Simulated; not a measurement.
All-electron single point on MgO

The cell: MgO in a typed cell, strained or displaced out of its symmetry, 8 atoms, 9.63 Å³ an atom.

```
Mg O
1.0
     4.25500    0.00000    0.00000
     0.00000    4.25500    0.00000
     0.00000    0.00000    4.25500
Mg O
4 4
Cartesian
  0.0393 -0.0002 -0.0106
  0.0255 2.1272 2.1069
  2.1192 -0.0033 2.1904
  2.0722 2.1293 -0.0494
  2.1488 -0.0452 0.0123
  2.1408 2.1700 2.1219
  4.2224 -0.0068 2.1626
  4.2518 2.1390 -0.0240
```

Calculated by all-electron full-potential LAPW: PBE, scalar-relativistic, point nuclei, basis target 0.025 meV an atom. Sampling: 2×2×2 (shift 0.5, 0.5, 0.5) k-points, Fermi–Dirac smearing of 0.15 eV. No spin polarisation. This is a sparse mesh, and the values belong to it. Atoms are numbered as listed.

**Question.** Predict forces, stress and pressure.

**Answer.** 
| atom | Fx (eV/Å) | Fy (eV/Å) | Fz (eV/Å) |
| --- | --- | --- | --- |
| Mg1 | -0.529 | -0.053 | 0.294 |
| Mg2 | -0.435 | 0.068 | -0.020 |
| Mg3 | 0.250 | 0.048 | -0.617 |
| Mg4 | 0.705 | -0.042 | 0.509 |
| O5 | -0.332 | 0.603 | 0.030 |
| O6 | -0.290 | -0.580 | -0.036 |
| O7 | 0.513 | 0.234 | -0.330 |
| O8 | 0.117 | -0.278 | 0.170 |

Pressure 0.42 GPa; stress xx yy zz yz xz xy (GPa, compression positive): 0.20 0.47 0.60 0.03 -0.08 0.04.

Cost: the PBE single point behind this (8 atoms in its input) needed 29 s of wall time on one thread (processor not recorded). Launch command: `dft run in.yaml --backend cpu --pin off --plain --threads 1 --events-out e.ndjson --runs-dir o`. The host was shared with other jobs. The program was a development build.
